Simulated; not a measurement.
Input:

YB2:
```yaml
crystal:
  lattice:
    - [3.29667, 0.00000, 0.00000]
    - [-1.64834, 2.85500, 0.00000]
    - [0.00000, 0.00000, 3.85564]
  atoms:
    - { symbol: Y, position: [0.00000, 0.00000, 0.00000] }
    - { symbol: B, position: [0.33333, 0.66667, 0.50000] }
    - { symbol: B, position: [0.66667, 0.33333, 0.50000] }
```

This is the PBE-relaxed structure.

Q: All from the unnamed program at the PBE level (PAW), unless another level is named. Predict the electronic character.

A: metallic (no gap).

Q: And the formation energy from the elements (no fitted shifts)?

A: -0.58 eV/atom.

Q: And the density of states at the Fermi level?

A: 0.32 states/eV per atom (mean over ±0.08 eV).

Space group P6/mmm. The workflow started from an entry of the Crystallography Open Database (COD). Its standing as an ambient phase is unchecked. The cell was relaxed with PBE under the symmetry of its start; whether a distortion lowers the energy is not shown. The run is not spin-polarised. The references are the lowest solids computed at this level, not always the standard phases. Scalar-relativistic: spin–orbit coupling is off unless named, which matters more the heavier the elements.

Potentials: the later of the program's two PAW sets.
